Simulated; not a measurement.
With DFT-PBEsol with PAW potentials, BP in the tetragonal phase (P4_2/mnm; B on 4f, P on 4g) relaxes to a = 5.532 Å, c = 3.187 Å. Against the elements it lies at -0.30 eV/atom, with no fitted shifts.

The Kohn–Sham gap is 0.26 eV (indirect). The valence maximum lies at Γ and the conduction minimum on the Γ–Z line, 59 % of the way from Γ (2 equivalent valleys). The screened hybrid HSE06 puts the gap at 1.05 eV. Electrons at the band edge weigh 0.32, 0.32, 0.46 mₑ (principal values).

An equation-of-state fit gives a bulk modulus of 1550 kbar. The relaxed-ion elastic constants in GPa are C11 = 313, C12 = 86.6, C13 = 47.7, C33 = 414, C44 = 135, C66 = 79.5. The elastic constants imply a Debye temperature near 938 K. Perturbation theory gives ε∞ = 9.33 (xx = yy), 8.39 (zz). Letting the ions move raises it to ε0 = 9.46 (xx = yy), 8.51 (zz). Born charges are B -0.53, P +0.53 e. The phonon dispersion is stable (no imaginary branch). Without the LO–TO term the highest mode at Γ lies at 860 cm⁻¹.

The start of the workflow was typed in or built on a structure type; neither database checked (COD, Materials Project) lists it. It is not the phase usual at ambient conditions (space group No. 216). The cell was relaxed with PBEsol under the symmetry of its start. The references are the lowest solids computed at this level, not always the standard phases.

Potentials: the earlier of the program's two PAW sets. The files were generated under PBE; for other functionals the program regenerates the frozen cores, and for LDA and PBEsol the local potential too.
